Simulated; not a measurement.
Consider the following.

Rb2CrAgF6:
```yaml
crystal:
  lattice:
    - [0.00000, 4.30474, 4.30474]
    - [4.30474, 0.00000, 4.30474]
    - [4.30474, 4.30474, 0.00000]
  atoms:
    - { symbol: Rb, position: [0.25000, 0.25000, 0.25000] }
    - { symbol: Rb, position: [0.75000, 0.75000, 0.75000] }
    - { symbol: Cr, position: [0.00000, 0.00000, 0.00000] }
    - { symbol: Ag, position: [0.50000, 0.50000, 0.50000] }
    - { symbol: F, position: [0.22242, 0.22242, 0.77758] }
    - { symbol: F, position: [0.77758, 0.77758, 0.22242] }
    - { symbol: F, position: [0.77758, 0.22242, 0.22242] }
    - { symbol: F, position: [0.22242, 0.77758, 0.77758] }
    - { symbol: F, position: [0.22242, 0.77758, 0.22242] }
    - { symbol: F, position: [0.77758, 0.22242, 0.77758] }
```
The run is spin-polarised.

This is the r²SCAN-relaxed structure.

Task: All from plane-wave PAW r²SCAN, unless another level is named. Give the Bader charges in the ferromagnetic state.

Result: Rb +0.91, Cr +2.01, Ag +0.82, F -0.77 e.

Space group Fm-3m. The workflow started from a Materials Project entry (that database holds measured and hypothetical structures alike); the Crystallography Open Database copy checked does not list it. Its standing as an ambient phase is unchecked. The cell was relaxed with r²SCAN under the symmetry of its start; whether a distortion lowers the energy is not shown. Spin order of the run: ferromagnetic. Two antiferromagnetic orders, compared with it on coarse meshes, came out practically level in energy, so the ground-state order is not settled. Other orbital occupations within this spin state were not tried. No Hubbard U is applied.

Potentials: the later of the program's two PAW sets.
